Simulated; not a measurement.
The relaxed structure here is a generated cell of WS2: the first start was made by placing the elements on the sites of a structure type, and the end was not matched to a known phase here, so it may be hypothetical. Known forms of WS2 include space group No. 194.

The end point of a relaxation of WS2. Method: PBE (plane waves to 420 eV, PAW, scalar-relativistic).

```xyz
6
Lattice="-2.8880 2.8880 2.8366 2.8880 -2.8880 2.8366 2.8880 2.8880 -2.8366" Properties=species:S:1:pos:R:3 pbc="T T T"
S      3.8847     0.9967     0.0000
S      0.9967     1.8913     0.0000
S      1.8913     0.9967     2.8366
S     -0.9967     1.8913     2.8366
W      0.0000     0.0000     4.2549
W      0.0000     0.0000     1.4183
```

Question: Determine the symmetry and give the standard cell with its independent sites.

Answer: Space group I4/mcm (No. 140); a = 5.776 Å, b = 5.776 Å, c = 5.673 Å, α = 90.00°, β = 90.00°, γ = 90.00°

| atom | site | symmetry | x | y | z |
|---|---|---|---|---|---|
| S | 8h | m.2m | 0.1726 | 0.3274 | 0.0000 |
| W | 4a | 422 | 0.0000 | 0.0000 | 0.2500 |

Question: Give the shortest distances between elements (the closest pairs, up to four, under 3.6 Å).

Answer: S–W 2.57 Å; S–S 2.82 Å; W–W 2.84 Å.

The volume per atom is 15.77 Å³ and the density comes out as 8.70 g/cm³. The band gap is zero (metallic) and the density of states at the Fermi level comes out as about 0.87 states/eV/atom (0.05 eV Fermi–Dirac broadening, 12×12×12 k-mesh).

No spin polarisation in the result. A magnetic state may lie lower.

The run could not lose the symmetry of its start: the end is stationary, and may be a saddle point rather than a minimum.
